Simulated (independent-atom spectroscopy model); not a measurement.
Simulated ion backscattering from a thin film (Rutherford cross sections with L'Ecuyer screening, mean atomic weights, no energy loss or resonances); ideal resolution, and atoms about as light as the ion give no peak. Conditions: 2.3 MeV ⁴He ions, scattering angle 165°.

Q: Which composition gives this spectrum?

| energy (keV) | relative intensity |
| --- | --- |
| 724 | 29.4 |
| 1308 | 100.0 |

In this model the signal per atom, relative to the largest, is 0.221 for the peak at 724, 1.00 for the peak at 1308.

A. Si₃N₄
B. Si₃N
C. Si₃N₈
D. Si₃N₂

A: A. Assignments: 724 N, 1308 Si. Intensity over signal per atom gives N 29.4/0.221 ≈ 130, Si 100.0/1.00 ≈ 100, in the ratio 4 : 3.
